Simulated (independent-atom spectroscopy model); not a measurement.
Simulated ion backscattering from a thin film (Rutherford cross sections with L'Ecuyer screening, mean atomic weights, no energy loss or resonances); ideal resolution, and atoms about as light as the ion give no peak. Conditions: 2.3 MeV ⁴He ions, scattering angle 165°.

**Question.** Which composition gives this spectrum?

```csv
energy (keV),relative intensity
1380,9.0
1758,64.1
2100,100.0
```

In this model the signal per atom, relative to the largest, is 0.0450 for the peak at 1380, 0.160 for the peak at 1758, 1.00 for the peak at 2100.

A. YbNi₂P₂
B. Yb₂Ni₁₂P₇
C. Yb₂Ni₃P
D. YbNi₄P₂

**Answer.** D. Assignments: 1380 P, 1758 Ni, 2100 Yb. Intensity over signal per atom gives P 9.0/0.0450 ≈ 200, Ni 64.1/0.160 ≈ 400, Yb 100.0/1.00 ≈ 100, in the ratio 2 : 4 : 1.
